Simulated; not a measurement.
Input for the program (plane-wave DFT, PAW):

```yaml
crystal:
  lattice:
    - [3.91497248, 0.0, 0.0]
    - [0.0, 3.91497248, 0.0]
    - [0.0, 0.0, 3.91497248]
  atoms:
    - { symbol: Ta, position: [-0.0119566613, -0.0357473777, 0.0068736115] }
    - { symbol: Os, position: [0.0, 0.5, 0.5] }
    - { symbol: Os, position: [0.5, 0.0, 0.5] }
    - { symbol: Os, position: [0.5, 0.5, 0.0] }
basis:
  ecutwfc: 420
kpoints:
  mp_grid: { grid: [10, 10, 10] }
hamiltonian:
  xc: pbesol
scf:
  occupations: { method: gaussian, width: 0.1 }
output:
  forces: true
  stress: true
  eigenvalues: true
```

Launched with
```bash
dft run input.yaml --threads 1 --pin off --max-ram 1331MiB --backend cpu --events-out ev --progress --plain --runs-dir out
```

The calculation used an electronic-structure code, DFT PBEsol, scalar-relativistic, plane waves, PAW.

Part of what the program printed, abridged (final results; tables in files aren't shown):

```
SCF 1 converged in 6 iterations: F = -43560.022432 eV  dr2 = 1.18e-8
SCF converged after 6 iterations
Free energy (F): -43560.022432 eV
Harris-Foulkes:  -43560.022432 eV  (|F-HF|=5.28e-9)
Internal energy: -43560.001445 eV  (E = F + TS)
E sigma→0 (E₀):  -43560.011939 eV
Entropy (-TS):   -0.020986 eV (-5.247 meV/atom)
Fermi energy:    23.260253 eV
--- Per-component energies (eV) ---
  E_band       = -341.655967
  E_kinetic    = 2052.914927
  E_local      = -3081.833558  (includes V_loc(G=0)·N_el)
  E_nonlocal   = 21.622227
  E_hartree    = 1236.341404
  E_xc         = -1012.838477
  E_vxc        = -1055.268464  (∫ρ·V_xc dr)
  E_paw        = -34912.559950  (= ΣΔE_a)
  E_vpaw       = -751.775651  (= ΣTr[D̂ρ^β])
  E_aug_tail   = -0.000063  (compensation charges beyond the density's cutoff)
  E_ewald      = -7864.605401
  E_core_change = 0.957445  (= ΣΔE_core)
  E_smearing   = -0.020986  (= −TS)
--- Forces (eV/Å), atoms counted from 1 ---
  atom   1  Ta     0.51174204     1.49323328    -0.29473793
  atom   2  Os     0.03261161    -0.79449605     0.16450140
  atom   3  Os    -0.25770209     0.10302220     0.14907986
  atom   4  Os    -0.28665973    -0.80177864    -0.01883852
--- Stress (GPa, compression-positive) ---
       -4.436711       0.644574      -0.112472
        0.644574      -4.484321      -0.366282
       -0.112472      -0.366282      -4.433858
  P = ⅓ Tr σ = -4.4516 GPa (-44.516 kbar)
--- Band table (eV; the first three rows and the last of 504) ---
  k-point 0: bands = ["-62.5595", "-62.4872", "-62.4831", "-44.1368", "-22.2732", "-22.2661", "-22.2656", "-21.8575", "-21.8548", "-21.8533", "-21.6891", "-21.6838", "-21.6832", "-10.6870", "-10.6805", "-10.6802", "13.5167", "16.7483", "16.8338", "16.8392", "17.5598", "17.6016", "17.6032", "21.3724", "21.3811", "21.4621", "24.0945", "24.1389", "25.8592", "25.9624", "26.1585", "26.1922", "26.5089", "26.5116", "26.5142", "27.9038", "28.1865"]
  k-point 1: bands = ["-62.5579", "-62.4876", "-62.4842", "-44.1368", "-22.2649", "-22.2575", "-22.2526", "-21.8602", "-21.8566", "-21.8551", "-21.6982", "-21.6948", "-21.6894", "-10.6893", "-10.6865", "-10.6822", "13.6704", "16.8388", "16.9266", "16.9585", "17.6309", "17.7040", "17.7161", "21.2543", "21.4549", "21.5390", "23.9383", "24.1560", "24.9824", "25.0584", "25.5694", "25.6686", "26.5118", "26.9377", "27.0785", "27.7570", "28.0790"]
  k-point 2: bands = ["-62.5534", "-62.4906", "-62.4856", "-44.1369", "-22.2422", "-22.2347", "-22.2132", "-21.8693", "-21.8647", "-21.8583", "-21.7410", "-21.7095", "-21.7038", "-10.7056", "-10.6925", "-10.6869", "14.1189", "17.0279", "17.2281", "17.3135", "17.8250", "18.0205", "18.0502", "20.9027", "21.6855", "21.7607", "23.4498", "23.7059", "23.7612", "24.2256", "24.2743", "25.1085", "26.5135", "26.5460", "26.7359", "27.2968", "27.6135"]
  k-point 503: bands = ["-62.5138", "-62.5078", "-62.5072", "-44.1358", "-22.4946", "-22.1803", "-22.1774", "-22.1761", "-21.7550", "-21.7483", "-21.6567", "-21.6557", "-21.6532", "-10.6994", "-10.6953", "-10.6950", "16.5996", "16.6230", "16.6239", "16.9906", "20.6905", "20.6929", "20.7173", "21.2212", "21.2218", "21.2662", "21.7900", "21.9302", "23.2255", "23.8737", "23.8760", "23.9038", "25.8849", "25.8855", "25.8932", "27.6082", "27.6242"]
```

Self-consistency was reached.

Spin–orbit coupling is left out, which can shift energies with elements as heavy as these.

Timing: the PBEsol single point behind this (4 atoms in its input) took 28 s of wall time on one thread (processor not recorded). The program was a development build.
